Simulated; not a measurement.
Input file for the program:

Input:
```yaml
crystal:
  lattice:
    - [4.5163244982, 0.0, 0.0]
    - [0.0, 4.5163244982, 0.0]
    - [0.0, 0.0, 3.0129806732]
  atoms:
    - { symbol: Mg, position: [0.5, 0.5, 0.5] }
    - { symbol: Mg, position: [0.0, 0.0, 0.0] }
    - { symbol: H, position: [0.6956534233, 0.6956534233, 0.0] }
    - { symbol: H, position: [0.3043465767, 0.3043465767, 0.0] }
    - { symbol: H, position: [0.8043465767, 0.1956534233, 0.5] }
    - { symbol: H, position: [0.1956534233, 0.8043465767, 0.5] }
kpoints:
  mp_grid: { grid: [6, 6, 9] }
basis: { xc_grid: 2 }
hamiltonian:
  xc: pbe
  pseudopotentials: { kind: paw }
scf:
  occupations: { method: gaussian, width: 0.01 }
relax:
  f_tol: 0.01
  max_steps: 60
  cell: { stress_tol: 0.03 }
output: { eigenvalues: true }
```

Output (shortened):

```
Pseudopotential: Mg, paw, valence charge 10
Pseudopotential: H, paw, valence charge 1
Functional definition: PBE
Crystal: 6 atoms, lattice volume = 61.456 Å³
Basis set: ecut = 420 eV, 1187 PW (Γ), exchange–correlation on 64×64×48 points (8 copies of the dense FFT grid, shifted against one another)
Bands: 18, of which v1, the nominal top of the filled ones, is band 12 counted from 1 (11 counted from 0)
Symmetry: 16 space group operations
Space group: P42/mnm (ITA 136), of the structure as read, at distance tolerance 3.9e-5 Å
k-points: 50 of 324
SCF iter   1: F=—  HF=-3912.186202 eV  |F-HF|=—  |Δ(HF+E_count)|=         —  Δρ=4.64e-4  dr2=5.88e-5  ethr=1.77e-3  ⟨swp⟩=6.0  Hψ=4542  notcnv=0  defer=1
preconditioner: auto → none
SCF iter   2: F=—  HF=-3912.185750 eV  |F-HF|=—  |Δ(HF+E_count)|=   4.52e-4  Δρ=2.36e-4  dr2=1.16e-5  ethr=2.45e-7  ⟨swp⟩=2.6  Hψ=2176  notcnv=0  defer=87
SCF iter   3: F=—  HF=-3912.185788 eV  |F-HF|=—  |Δ(HF+E_count)|=   3.79e-5  Δρ=1.03e-4  dr2=2.14e-6  ethr=4.85e-8  ⟨swp⟩=2.0  Hψ=1334  notcnv=0  defer=87
iter 4 did not close the SCF: its close was put off for the readings that it lacked (scf_convergence_deferred on its scf_iter line)
SCF iter   4: F=-3912.185807 eV  HF=-3912.185807 eV  |F-HF|=8.87e-8  |Δ(HF+E_count)|=   1.88e-5  Δρ=1.91e-5  dr2=7.89e-8  ethr=8.90e-9  ⟨swp⟩=2.0  Hψ=1407  notcnv=0  defer=87
iter 5 did not close the SCF: its close was put off for the readings that it lacked (scf_convergence_deferred on its scf_iter line)
SCF iter   5: F=-3912.185807 eV  HF=-3912.185807 eV  |F-HF|=6.22e-10  |Δ(HF+E_count)|=   1.41e-7  Δρ=1.29e-6  dr2=4.83e-10  ethr=3.29e-10  ⟨swp⟩=2.0  Hψ=1411  notcnv=0  defer=87
SCF iter   6: F=-3912.185807 eV  HF=-3912.185807 eV  |F-HF|=9.09e-12  |Δ(HF+E_count)|=  8.62e-10  Δρ=2.46e-7  dr2=1.32e-11  ethr=2.01e-12  ⟨swp⟩=3.8  Hψ=3254  notcnv=0
SCF 1 converged in 6 iterations: F = -3912.185807 eV  dr2 = 1.32e-11
relax step   1: F+E_penalty+E_count = -3912.18580711 eV  Δ(F+E_penalty+E_count) = +0.000e0 eV  max|allowed force component| = 1.728e-3 eV/Å  Δτ_max = 0.0000 Å  P = +0.014 GPa  Ω = 61.456 Å³  (6 SCF iters, dr2 threshold 1.00e-7 eV, accepted)
Crystal: 6 atoms, lattice volume = 61.456 Å³
iter 1 solved again at ethr=4.60e-8 eV; its pass at ethr=3.10e-3 eV (dr2=1.10e-5 eV) is discarded
SCF iter   1: F=—  HF=-3912.185826 eV  |F-HF|=—  |Δ(HF+E_count)|=         —  Δρ=9.21e-7  dr2=3.66e-10  ethr=4.60e-8  ⟨swp⟩=3.5  Hψ=6784  notcnv=0
preconditioner: auto → none
SCF iter   2: F=—  HF=-3912.185807 eV  |F-HF|=—  |Δ(HF+E_count)|=   1.86e-5  Δρ=6.27e-7  dr2=1.57e-10  ethr=1.53e-12  ⟨swp⟩=3.2  Hψ=2096  notcnv=0
SCF iter   3: F=—  HF=-3912.185807 eV  |F-HF|=—  |Δ(HF+E_count)|=  1.32e-11  Δρ=3.87e-7  dr2=5.72e-11  ethr=1.00e-12  ⟨swp⟩=1.0  Hψ=900  notcnv=0
SCF iter   4: F=-3912.185807 eV  HF=-3912.185807 eV  |F-HF|=0.00e0  |Δ(HF+E_count)|=  3.64e-12  Δρ=8.14e-8  dr2=2.25e-12  ethr=1.00e-12  ⟨swp⟩=4.1  Hψ=3415  notcnv=0
SCF 2 converged in 4 iterations: F = -3912.185807 eV  dr2 = 2.25e-12
relax step   2: F+E_penalty+E_count = -3912.18580711 eV  Δ(F+E_penalty+E_count) = -8.185e-12 eV  max|allowed force component| = 1.729e-3 eV/Å  Δτ_max = 0.0000 Å  P = +0.014 GPa  Ω = 61.456 Å³  stress off target by 1.88e-2 GPa  SCF on the basis re-selected at …
basis re-selected at this cell: Δ(F+E_penalty+E_count) = -8.185e-12 eV, ΔP =  0.000 GPa vs the last step
the relaxation is at rest under the 16 symmetry operations that the run kept from its start: a minimum is not shown …
SCF converged after 4 iterations
Stability not checked: this state was not tested for a lower state beside it, because too few of the mixer's solves of this state at the end of the SCF gave a …
Free energy (F): -3912.185807 eV
Harris-Foulkes:  -3912.185807 eV  (|F-HF|=0.00e0)
Internal energy: -3912.185807 eV  (E = F + TS)
E sigma→0 (E₀):  -3912.185807 eV
Fermi energy:    3.758747 eV
--- Per-component energies (eV) ---
  E_band       = -752.536034
  E_kinetic    = 207.875017
  E_local      = -3452.447354  (includes V_loc(G=0)·N_el)
  E_nonlocal   = 195.978305
  E_hartree    = 1238.459923
  E_xc         = -95.046546
  E_vxc        = -122.667094  (∫ρ·V_xc dr)
  E_paw        = -586.654224  (= ΣΔE_a)
  E_vpaw       = -58.189440  (= ΣTr[D̂ρ^β])
  E_aug_tail   = -0.005275  (compensation charges beyond the density's cutoff)
  E_ewald      = -1420.345653
  E_smearing   =  0.000000  (= −TS)
  E_closure    = 0.000000  (closes the sum)
  Σ components = -3912.185807   (vs F -3912.185807, Δ=0.00e0)
  [band-id]    e_kinetic+e_local+e_nonlocal+2·e_hartree+e_vxc+e_vpaw+e_augmentation_tail = -752.535994   (vs E_band -752.536034, Δ=3.96e-5)
--- Forces (eV/Å), atoms counted from 1 ---
  atom   1  Mg     0.00000000     0.00000000     0.00000000
  atom   2  Mg     0.00000000     0.00000000     0.00000000
  atom   3  H     -0.00172894    -0.00172894     0.00000000
  atom   4  H      0.00172894     0.00172894     0.00000000
  atom   5  H      0.00172894    -0.00172894     0.00000000
  atom   6  H     -0.00172894     0.00172894     0.00000000
  max |Σ_I F_I| component: 4.34e-19 eV/Å
--- Stress (GPa, compression-positive) ---
        0.018771       0.000000       0.000000
        0.000000       0.018771       0.000000
        0.000000       0.000000       0.004811
  P = ⅓ Tr σ = 0.0141 GPa (0.141 kbar)
--- Band table (eV; the first three rows and the last of 50) ---
  k-point 0: bands = ["-71.7823", "-71.7814", "-38.5499", "-38.5499", "-38.5303", "-38.5303", "-38.5114", "-38.5089", "-4.6119", "0.3601", "0.3601", "1.3673", "6.5425", "6.8189", "10.9530", "10.9530", "12.7763", "13.1089"]
  k-point 1: bands = ["-71.7820", "-71.7812", "-38.5493", "-38.5493", "-38.5301", "-38.5301", "-38.5153", "-38.5130", "-4.4262", "0.4828", "0.4828", "1.3728", "6.7461", "6.8970", "10.9262", "11.0631", "11.0631", "12.6162"]
  k-point 2: bands = ["-71.7812", "-71.7806", "-38.5479", "-38.5479", "-38.5295", "-38.5295", "-38.5252", "-38.5233", "-3.8768", "0.8255", "0.8255", "1.2410", "6.9535", "7.3567", "9.4768", "11.0344", "11.0344", "11.8407"]
  k-point 49: bands = ["-71.7796", "-71.7796", "-38.5452", "-38.5452", "-38.5430", "-38.5430", "-38.5286", "-38.5286", "-0.1500", "-0.1500", "0.7841", "0.7841", "5.8325", "5.8325", "6.1683", "6.1683", "14.7088", "14.7088"]
--- Relaxed structure (1 steps of the walk, 1 accepted, 1 SCFs on fresh bases) ---
  F+E_penalty+E_count = -3912.18580711 eV   max|allowed force component| = 1.729e-3 eV/Å   (the final SCF, on the basis selected at the relaxed cell)
  cell:  # Å, volume = 61.4563 Å³
    - [4.5163244982, 0.0, 0.0]
    - [0.0, 4.5163244982, 0.0]
    - [0.0, 0.0, 3.0129806732]
  atoms:
    - { symbol: Mg, position: [0.5, 0.5, 0.5] }
    - { symbol: Mg, position: [0.0, 0.0, 0.0] }
    - { symbol: H, position: [0.6956534233, 0.6956534233, 0.0] }
    - { symbol: H, position: [0.3043465767, 0.3043465767, 0.0] }
    - { symbol: H, position: [0.8043465767, 0.1956534233, 0.5] }
    - { symbol: H, position: [0.1956534233, 0.8043465767, 0.5] }
```

Cost: roughly 4 core-seconds on shared cores.

Space group P4_2/mnm (rutile). The cell was relaxed with PBE under the symmetry of its start.

Potentials: the later of the program's two PAW sets.

The program is a plane-wave DFT code.
